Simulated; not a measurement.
SiRu:
```
SiRu
1.0
    4.73656     0.00000     0.00000
    0.00000     4.73656     0.00000
    0.00000     0.00000     4.73656
Si Ru
4 4
Direct
  0.16254   0.33746   0.66254
  0.33746   0.66254   0.16254
  0.66254   0.16254   0.33746
  0.83746   0.83746   0.83746
  0.87097   0.62903   0.37097
  0.62903   0.37097   0.87097
  0.37097   0.87097   0.62903
  0.12903   0.12903   0.12903
```

Relaxed with PBE. Special points in fractions of this cell's reciprocal vectors: Γ (0.000, 0.000, 0.000); X (0.000, 0.500, 0.000); M (0.500, 0.500, 0.000); R (0.500, 0.500, 0.500); X1 (0.500, 0.000, 0.000).

**Question.** List the band energies nearest the valence-band maximum at these points for DFT-PBE with PAW potentials.

**Answer.** In eV from the valence-band maximum; about four levels below and three above (degenerate sets whole), none deeper than 8.9 eV; points with the same levels are listed once.

```
k                          below                above
-  -----------------------------  -------------------
Γ  -0.48 -0.48 -0.48 -0.30 -0.30       1.00 1.00 1.00
X        -0.88 -0.88 -0.14 -0.14  0.30 0.30 2.25 2.25
M        -1.64 -1.64 -0.83 -0.83  1.03 1.03 1.47 1.47
R        -1.04 -1.04 -1.04 -1.04  0.69 0.69 0.69 0.69
```

Space group P2_13. The cell was relaxed with PBE under the symmetry of its start. No spin polarisation was allowed. Spin–orbit coupling is left out wherever it is not named.

Potentials: the earlier of the program's two PAW sets.
